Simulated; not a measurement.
These are results of DFT PBE, scalar-relativistic, plane waves, PAW, not measurements. All cells share a 420 eV cutoff and Γ-centred k meshes spaced at most about 0.3 Å⁻¹ (about 0.25 or finer for metals, 2π included). Collinear spin in cells that started with moments and kept them past the coarse steps, no spin elsewhere.

All energies are static (0 K, no zero-point motion).

Two forms of Sc2CrC3 were relaxed alike.

1. (site moments Cr 1.0; C 0.2, -0.1 (×2) μB)

```
CELL_PARAMETERS angstrom
3.13099 0.00000 0.00000
-1.56549 2.71151 0.00000
0.00000 0.00000 7.77365
ATOMIC_POSITIONS crystal
Sc 0.66667 0.33333 0.67627
Sc 0.33333 0.66667 0.32373
Cr 0.00000 0.00000 0.00000
C 0.00000 0.00000 0.50000
C 0.66667 0.33333 0.13757
C 0.33333 0.66667 0.86243
```

2. (no spin)

```
CELL_PARAMETERS angstrom
4.18931 0.00000 0.00000
-2.09466 3.62805 0.00000
0.00000 0.00000 4.25123
ATOMIC_POSITIONS crystal
Sc 0.33333 0.66667 0.50000
Sc 0.66667 0.33333 0.50000
Cr 0.00000 0.00000 0.00000
C 0.00000 0.00000 0.50000
C 0.33333 0.66667 0.00000
C 0.66667 0.33333 0.00000
```

Question: Which would you expect to be lower, and how large is the difference?

Answer: Cell 1 is lower, by 1.11 eV/atom. Cell 1 has Sc and Cr ordered on rock salt sites, space group P-3m1 (No. 164), 11.0 Å³/atom and no gap on its mesh; cell 2 has space group P6/mmm (No. 191), 10.8 Å³/atom and no gap. Counting C atoms around Cr and Sc (those within 1.25 times the shortest such distance or 1.15 times the sum of covalent radii, 1.27 where that leaves under three; a plus sign parts nearer from farther groups), cell 1 has Sc 6, Cr 6 and cell 2 has Sc 2+3, Cr 2+6. Their magnetic states differ too, which can make part of the margin. In cell 1, Sc has 6 C at 2.27–2.32 Å and 3 Cr at 3.10 Å; Cr is surrounded by 6 C at 2.10 Å and 6 Sc at 3.10 Å; C on a site of symmetry -3m has 6 Sc at 2.27 Å; 1 more site not described. In cell 2, Sc has 2 C at 2.13 Å, 3 C at 2.42 Å, 3 Sc at 2.42 Å, 6 C at 3.22 Å and 6 Cr at 3.22 Å; Cr is surrounded by 2 C at 2.13 Å, 6 C at 2.42 Å and 12 Sc at 3.22 Å; around C on a site of symmetry 6/mmm lie 2 Cr at 2.13 Å and 6 Sc at 2.42 Å; 1 more site not described. Both come from invented guesses. The part of the Crystallography Open Database at hand lists Sc2CrC3 in space group No. 55, which no cell shown has.

Another magnetic order may lie lower. Trial moments died out on the coarse mesh in P6/mmm; another magnetic start might hold. Cells relaxed within their symmetry can be saddle points.

Wall time of the runs with 6 atoms in the input, where recorded: PBE single point, 34 s; PBE cell relaxation (2 runs), 87 s to 4.9 min each. They ran on one thread of AMD EPYC (Zen 3). Launch command: `dft run input.yaml --threads 1 --pin off --max-ram 2560MiB --backend cpu --events-out ev --progress --plain --runs-dir out`. The times give a sense of scale, and aren't a controlled comparison. The hosts were shared, so the times are rough. The program was a development build.
